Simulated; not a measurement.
Problem. ScPd (CsCl type, space group No. 221) is relaxed with plane-wave PAW PBE. What lattice parameters of the conventional cell result?

Solution. a = 3.316 Å.

Space group Pm-3m (CsCl type). The workflow started from a Materials Project entry (that database holds measured and hypothetical structures alike); the Crystallography Open Database files this formula in space group No. 221, but the cells were not matched. Its standing as an ambient phase is unchecked. Symmetry was held in the PBE relaxation; whether a distortion lowers the energy is not shown. No spin polarisation was allowed.

Potentials: the later of the program's two PAW sets.
